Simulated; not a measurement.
Input file for the program:

Input:
```yaml
crystal:
  lattice:
    - [4.7047141111, 0.0, 0.0]
    - [0.0, 4.7047141111, 0.0]
    - [0.0, 0.0, 4.7047141111]
  atoms:
    - { symbol: Si, position: [0.1624082052, 0.3375917948, 0.6624082052] }
    - { symbol: Si, position: [0.3375917948, 0.6624082052, 0.1624082052] }
    - { symbol: Si, position: [0.6624082052, 0.1624082052, 0.3375917948] }
    - { symbol: Si, position: [0.8375917948, 0.8375917948, 0.8375917948] }
    - { symbol: Ru, position: [0.8705640459, 0.6294359541, 0.3705640459] }
    - { symbol: Ru, position: [0.6294359541, 0.3705640459, 0.8705640459] }
    - { symbol: Ru, position: [0.3705640459, 0.8705640459, 0.6294359541] }
    - { symbol: Ru, position: [0.1294359541, 0.1294359541, 0.1294359541] }
kpoints:
  mp_grid: { grid: [6, 6, 6] }
hamiltonian:
  xc: r2scan
  pseudopotentials: { kind: paw }
scf:
  occupations: { method: gaussian, width: 0.01 }
relax:
  f_tol: 0.01
  max_steps: 60
  cell: { stress_tol: 0.015 }
output: { eigenvalues: true }
```

Output (shortened):

```
Pseudopotential: Si, paw, valence charge 4
Pseudopotential: Ru, paw, valence charge 16
Functional definition: r2SCAN
Crystal: 8 atoms, lattice volume = 104.136 Å³
Basis set: ecut = 500 eV, 2601 PW (Γ), exchange–correlation on 144×144×144 points (64 copies of the dense FFT grid, shifted against one another)
Bands: 48, of which v1, the nominal top of the filled ones, is band 40 counted from 1 (39 counted from 0)
Symmetry: 12 space group operations
Space group: P213 (ITA 198), of the structure as read, at distance tolerance 4.7e-5 Å
k-points: 24 of 216 (time reversal used)
SCF iter   1: F=—  HF=-26124.274255 eV  |F-HF|=—  |Δ(HF+E_count)|=         —  Δρ=1.40e-2  dr2=7.63e-2  dr2_τ=1.13e-1  ethr=1.77e-3  ⟨swp⟩=6.4  Hψ=4427  notcnv=0
preconditioner: auto → Resta (q_TF=auto, 2.611 Å⁻¹)
SCF iter   2: F=—  HF=-26124.365245 eV  |F-HF|=—  |Δ(HF+E_count)|=   9.10e-2  Δρ=8.24e-3  dr2=2.90e-2  dr2_τ=6.41e-4  ethr=9.53e-5  ⟨swp⟩=2.0  Hψ=2044  notcnv=0  defer=68
SCF iter   3: F=—  HF=-26124.368170 eV  |F-HF|=—  |Δ(HF+E_count)|=   2.92e-3  Δρ=9.89e-4  dr2=4.76e-4  dr2_τ=9.94e-5  ethr=3.63e-5  ⟨swp⟩=2.2  Hψ=1863  notcnv=0  defer=68
SCF iter   4: F=—  HF=-26124.368265 eV  |F-HF|=—  |Δ(HF+E_count)|=   9.45e-5  Δρ=3.62e-4  dr2=1.12e-4  dr2_τ=1.65e-5  ethr=5.95e-7  ⟨swp⟩=2.0  Hψ=2088  notcnv=0  defer=68
SCF iter   5: F=—  HF=-26124.368287 eV  |F-HF|=—  |Δ(HF+E_count)|=   2.23e-5  Δρ=1.29e-4  dr2=1.57e-5  dr2_τ=2.66e-6  ethr=1.41e-7  ⟨swp⟩=2.0  Hψ=1660  notcnv=0  defer=68
SCF iter   6: F=—  HF=-26124.368291 eV  |F-HF|=—  |Δ(HF+E_count)|=   3.85e-6  Δρ=3.68e-5  dr2=1.24e-6  dr2_τ=2.80e-8  ethr=1.96e-8  ⟨swp⟩=2.0  Hψ=1658  notcnv=0  defer=68
SCF iter   7: F=—  HF=-26124.368293 eV  |F-HF|=—  |Δ(HF+E_count)|=   1.87e-6  Δρ=1.13e-5  dr2=1.20e-7  dr2_τ=1.59e-8  ethr=1.55e-9  ⟨swp⟩=2.7  Hψ=1950  notcnv=0  defer=68
SCF iter   8: F=-26124.368293 eV  HF=-26124.368293 eV  |F-HF|=2.22e-9  |Δ(HF+E_count)|=   5.40e-8  Δρ=2.24e-6  dr2=3.25e-9  dr2_τ=8.64e-10  ethr=1.25e-10  ⟨swp⟩=9.5  Hψ=4489  notcnv=0
SCF 1 converged in 8 iterations: F = -26124.368293 eV  dr2 = 3.25e-9
relax step   1: F+E_penalty+E_count = -26124.36829263 eV  Δ(F+E_penalty+E_count) = +0.000e0 eV  max|allowed force component| = 1.202e-3 eV/Å  Δτ_max = 0.0000 Å  P = -0.002 GPa  Ω = 104.136 Å³  (8 SCF iters, dr2 threshold 1.00e-7 eV, accepted)
Crystal: 8 atoms, lattice volume = 104.136 Å³
iter 1 solved again at ethr=1.01e-7 eV; its pass at ethr=3.10e-3 eV (dr2=8.08e-5 eV) is discarded
SCF iter   1: F=—  HF=-26124.368297 eV  |F-HF|=—  |Δ(HF+E_count)|=         —  Δρ=2.22e-6  dr2=3.38e-9  dr2_τ=8.38e-10  ethr=1.01e-7  ⟨swp⟩=3.5  Hψ=8018  notcnv=0
preconditioner: auto → Resta (q_TF=auto, 2.611 Å⁻¹)
SCF iter   2: F=—  HF=-26124.368293 eV  |F-HF|=—  |Δ(HF+E_count)|=   4.00e-6  Δρ=1.36e-6  dr2=1.45e-9  dr2_τ=3.06e-11  ethr=4.22e-12  ⟨swp⟩=3.5  Hψ=2650  notcnv=0
SCF iter   3: F=—  HF=-26124.368293 eV  |F-HF|=—  |Δ(HF+E_count)|=   1.63e-9  Δρ=3.85e-7  dr2=2.04e-10  dr2_τ=1.06e-11  ethr=1.81e-12  ⟨swp⟩=2.0  Hψ=1728  notcnv=0
SCF iter   4: F=—  HF=-26124.368293 eV  |F-HF|=—  |Δ(HF+E_count)|=  1.86e-10  Δρ=1.70e-7  dr2=2.47e-11  dr2_τ=4.22e-12  ethr=1.00e-12  ⟨swp⟩=2.2  Hψ=1461  notcnv=0
SCF iter   5: F=-26124.368293 eV  HF=-26124.368293 eV  |F-HF|=0.00e0  |Δ(HF+E_count)|=  2.91e-11  Δρ=5.43e-8  dr2=2.45e-12  dr2_τ=2.56e-13  ethr=1.00e-12  ⟨swp⟩=6.0  Hψ=5001  notcnv=0
SCF 2 converged in 5 iterations: F = -26124.368293 eV  dr2 = 2.45e-12
relax step   2: F+E_penalty+E_count = -26124.36829263 eV  Δ(F+E_penalty+E_count) = -1.048e-9 eV  max|allowed force component| = 1.207e-3 eV/Å  Δτ_max = 0.0000 Å  P = -0.002 GPa  Ω = 104.136 Å³  stress off target by 2.20e-3 GPa  SCF on the basis re-selected at …
basis re-selected at this cell: Δ(F+E_penalty+E_count) = -1.048e-9 eV, ΔP =  0.000 GPa vs the last step
the relaxation is at rest under the 12 symmetry operations that the run kept from its start: a minimum is not shown …
SCF converged after 5 iterations
Stability not checked: this state was not tested for a lower state beside it, because too few of the mixer's solves of this state at the end of the SCF gave a …
Free energy (F): -26124.368293 eV
Harris-Foulkes:  -26124.368293 eV  (|F-HF|=0.00e0)
Internal energy: -26124.368293 eV  (E = F + TS)
E sigma→0 (E₀):  -26124.368293 eV
Fermi energy:    18.254038 eV
--- Per-component energies (eV) ---
  E_band       = -421.230559
  E_kinetic    = 2244.632651
  E_local      = -6991.232199  (includes V_loc(G=0)·N_el)
  E_nonlocal   = 1468.680898
  E_hartree    = 2491.263236
  E_xc         = -953.619033
  E_vxc        = -1284.391711  (∫ρ·V_xc dr)
  E_paw        = -15995.452223  (= ΣΔE_a)
  E_vpaw       = -926.385615  (= ΣTr[D̂ρ^β])
  E_aug_tail   = 0.000328  (compensation charges beyond the density's cutoff)
  E_vtau       = 84.938713  (kinetic-family band-sum trace: ∫τ·v_τ [+ j·A + Jᵃ·Aᵃ] dr)
  E_ewald      = -8387.092396
  E_core_change = -1.549554  (= ΣΔE_core)
  E_smearing   =  0.000000  (= −TS)
  E_closure    =  0.000000  (closes the sum)
  Σ components = -26124.368293   (vs F -26124.368293, Δ=0.00e0)
  [band-id]    e_kinetic+e_local+e_nonlocal+2·e_hartree+e_vxc+e_vpaw+e_augmentation_tail+e_vtau = -421.230462   (vs E_band -421.230559, Δ=9.71e-5)
--- Forces (eV/Å), atoms counted from 1 ---
  atom   1  Si     0.00085030    -0.00085030     0.00085030
  atom   2  Si    -0.00085030     0.00085030     0.00085030
  atom   3  Si     0.00085030     0.00085030    -0.00085030
  atom   4  Si    -0.00085030    -0.00085030    -0.00085030
  atom   5  Ru     0.00120692    -0.00120692     0.00120692
  atom   6  Ru    -0.00120692     0.00120692     0.00120692
  atom   7  Ru     0.00120692     0.00120692    -0.00120692
  atom   8  Ru    -0.00120692    -0.00120692    -0.00120692
  max |Σ_I F_I| component: 1.83e-16 eV/Å
--- Stress (GPa, compression-positive) ---
       -0.002204       0.000000       0.000000
        0.000000      -0.002204       0.000000
        0.000000       0.000000      -0.002204
  P = ⅓ Tr σ = -0.0022 GPa (-0.022 kbar)
--- Band table (eV; the first three rows and the last of 24) ---
  k-point 0: bands = ["-56.7412", "-56.6856", "-56.6856", "-56.6856", "-26.2074", "-26.2074", "-26.2074", "-26.0345", "-26.0345", "-26.0345", "-26.0107", "-25.8634", "-25.8634", "-25.7951", "-25.7951", "-25.7951", "4.9824", "9.3544", "9.3544", "9.3544", …
  k-point 1: bands = ["-56.7383", "-56.6946", "-56.6847", "-56.6803", "-26.2312", "-26.2125", "-26.1724", "-26.0673", "-26.0478", "-26.0178", "-25.9887", "-25.8615", "-25.8521", "-25.8034", "-25.8032", "-25.7917", "5.1930", "8.6587", "9.3929", "9.8788", …
  k-point 2: bands = ["-56.7304", "-56.7063", "-56.6824", "-56.6787", "-26.2406", "-26.2247", "-26.1333", "-26.0800", "-26.0746", "-26.0389", "-25.9377", "-25.8628", "-25.8290", "-25.8208", "-25.8135", "-25.7954", "5.7971", "7.7368", "9.5285", "10.0647", …
  k-point 23: bands = ["-56.6995", "-56.6995", "-56.6995", "-56.6995", "-26.1919", "-26.1919", "-26.1919", "-26.1919", "-25.9822", "-25.9822", "-25.9822", "-25.9822", "-25.7904", "-25.7904", "-25.7904", "-25.7904", "8.6639", "8.6639", "8.6639", "8.6639", …
--- Relaxed structure (1 steps of the walk, 1 accepted, 1 SCFs on fresh bases) ---
  F+E_penalty+E_count = -26124.36829263 eV   max|allowed force component| = 1.207e-3 eV/Å   (the final SCF, on the basis selected at the relaxed cell)
  cell:  # Å, volume = 104.1357 Å³
    - [4.7047141111, 0.0, 0.0]
    - [0.0, 4.7047141111, 0.0]
    - [0.0, 0.0, 4.7047141111]
  atoms:
    - { symbol: Si, position: [0.1624082052, 0.3375917948, 0.6624082052] }
    - { symbol: Si, position: [0.3375917948, 0.6624082052, 0.1624082052] }
    - { symbol: Si, position: [0.6624082052, 0.1624082052, 0.3375917948] }
    - { symbol: Si, position: [0.8375917947999999, 0.8375917947999999, 0.8375917947999999] }
    - { symbol: Ru, position: [0.8705640458999999, 0.6294359541, 0.3705640459] }
    - { symbol: Ru, position: [0.6294359541, 0.3705640459, 0.8705640458999999] }
    - { symbol: Ru, position: [0.3705640459, 0.8705640458999999, 0.6294359541] }
    - { symbol: Ru, position: [0.1294359541, 0.1294359541, 0.1294359541] }
```

Cost: around 80 core-seconds (rough) on shared cores.

Space group P2_13. Symmetry was held in the r²SCAN relaxation. The run is not spin-polarised. Scalar-relativistic: spin–orbit coupling is off unless named, which matters more the heavier the elements.

Potentials: the later of the program's two PAW sets.

The program is a plane-wave DFT code.
